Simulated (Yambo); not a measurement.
Yambo run on a free-standing BiSb monolayer (symmetry P3m1, slab cell 14.6 Å high). The wavefunctions come from this Quantum ESPRESSO step (PBE, PseudoDojo stringent norm-conserving files, scalar-relativistic):

```
&CONTROL
  calculation = 'nscf'
  pseudo_dir = './pseudo'
  outdir = './out'
/
&SYSTEM
  ibrav = 0
  nat = 2
  ntyp = 2
  ecutwfc = 100.0
  ecutrho = 400.0
  occupations = 'fixed'
  force_symmorphic = .true.
  nbnd = 171
  assume_isolated = '2D'
/
&ELECTRONS
  conv_thr = 2e-09
  diago_full_acc = .true.
  diago_thr_init = 1e-08
/
ATOMIC_SPECIES
Sb 121.7600 Sb.upf
Bi 208.9804 Bi.upf
CELL_PARAMETERS angstrom
  4.166350847307   0.000000000000   0.000000000000
 -2.083175423653   3.608165674846   0.000000000000
  0.000000000000   0.000000000000  14.600000000000
ATOMIC_POSITIONS crystal
Sb   0.333333333000   0.666666667000   0.057225239500
Bi   0.000000000000   0.000000000333  -0.057225239500
K_POINTS automatic
6 6 1 0 0 0
```

Yambo input:

```
rim_cut
gw0
dyson
el_el_corr
HF_and_locXC
ppa
em1d
rim_w
RandQpts= 1000000
RandGvec= 2 Ry
CUTGeo= "slab z"
EXXRLvcs= 100 Ry
VXCRLvcs= 400 Ry
Chimod= "HARTREE"
% BndsRnXp
 9 | 170 |
%
NGsBlkXp= 8 Ry
% LongDrXp
 1.0 | 1.0 | 0.0 |
%
RandGvecW= 806 mRy
PPAPntXp= 27.2114 eV
% GbndRnge
 1 | 170 |
%
GTermKind= "BG"
DysSolver= "n"
ExtendOut
% QPkrange
 1 | 1 | 23 | 24 |
 4 | 4 | 23 | 24 |
 7 | 7 | 23 | 24 |
%
```

k points by index: 1 = Γ, 4 = M, 7 = K.

Table of the .qp output:

```
#    K-point    Band    Eo [eV]    E [eV]    E-Eo [eV]    Vxc [eV]    Vnlxc [eV]    Sc|Eo [eV]    Sc|E [eV]    dSc/dw|Eo [eV]    Re(Z)    Im(Z)
#
    1    23    0.000000    -0.477227    -0.477227    -12.62364    -13.51259    0.218785    0.411723    -10.98550    0.712332    -0.006865
    1    24    1.055962    1.371725    0.315762    -10.78335    -7.694108    -2.650001    -2.773485    -10.61301    0.719336    -0.007463
    4    23    -1.567796    -2.153419    -0.585624    -11.83997    -13.55598    0.884491    1.130390    -11.41000    0.704500    -0.006897
    4    24    1.493272    1.735441    0.242170    -10.24442    -7.013128    -2.891167    -2.989120    -10.96782    0.712650    -0.007445
    7    23    -1.937287    -2.593520    -0.656233    -11.14814    -13.22710    1.140807    1.422724    -11.67267    0.699728    -0.007483
    7    24    1.355398    1.540729    0.185331    -9.378612    -6.267229    -2.850775    -2.926052    -11.00277    0.711998    -0.007467
```
(The two width columns are left out.) Convergence of these settings isn't established.

Spin-orbit coupling is not included.

Geometry relaxed with PBEsol.

This is a model layer cut from the bulk structure; whether it is stable on its own was not checked.
